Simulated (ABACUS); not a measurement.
A self-consistent single point of BN (P2_1/m, 4 atoms in the cell; from Materials Project mp-7991, changed as shown).

```
CELL_PARAMETERS angstrom
      2.52666     0.00000     0.00000
     -1.25082     2.16648     0.00000
      0.00000     0.00000     7.36932
ATOMIC_POSITIONS crystal
  B  0.66667 0.33333 0.75000
  B  0.33333 0.66667 0.25000
  N  0.00000 0.00000 0.75000
  N  0.00000 0.00000 0.25000
```

Level of theory: PBE, PseudoDojo 0.5 standard norm-conserving PBE (tails mended) pseudopotentials (plane waves; ABACUS 3.10.1).

ABACUS settings:

```
key                                                                   value
---------------  ----------------------------------------------------------
KPT                                                     Gamma 12 12 4 0 0 0
basis_type                                                               pw
dft_functional                                                          PBE
ecutwfc                                                               84 Ry
smearing_method                                                       fixed
potentials       PseudoDojo 0.5 standard norm-conserving PBE (tails mended)
symmetry                                                                  1
symmetry_prec                                                         1e-05
ks_solver                                                      dav_subspace
scf_nmax                                                                100
scf_thr                                                          1.0e-09 Ry
mixing_type                                                         broyden
```

Results:

* **Number of valence electrons**: 16
* **Number of bands**: 18
* **Number of k-points after the program's reduction**: 222
* **Number of plane waves (most at a k-point)**: 3561
* **Number of SCF iterations**: 8
* **FFT grid**: 27 × 27 × 81
* **Free energy E − TS**: -729.6897 eV
* **Top of the valence band (on the code's own zero)**: 3.92 eV
* **Gap on the k-point mesh**: 3.81 eV
* **Pressure**: -0.37 GPa
* **Largest force (vector length)**: 0.134 eV/Å

Forces (eV/Å):
| atom | Fx | Fy | Fz |
|---|---|---|---|
| B1 | -0.064 | -0.118 | 0.000 |
| B2 | 0.064 | 0.118 | 0.000 |
| N3 | 0.064 | 0.118 | 0.000 |
| N4 | -0.064 | -0.118 | 0.000 |

Stress (GPa, positive for compression):
```
-4.70  -1.90   0.00
-1.90   1.95   0.00
 0.00   0.00   1.64
```

Gaps are taken between levels on the mesh.

For comparison: a first run was changed to give this one (lattice vector a scaled by 1.01), and from it to this one the free energy is nearly the same (within 1 meV/atom), the pressure goes from 2.82 to -0.37 GPa, the largest force goes from 0.000 to 0.134 eV/Å and the gap on the mesh goes from 3.868 to 3.809 eV.

The structure comes from a collection of computed structures, made at another level of theory; the collection holds predicted forms beside known ones.

Cost on one core: roughly 4 core-minutes.

“Tails mended”: in these copies of the files the far tail of each local potential was reset to the Coulomb form.
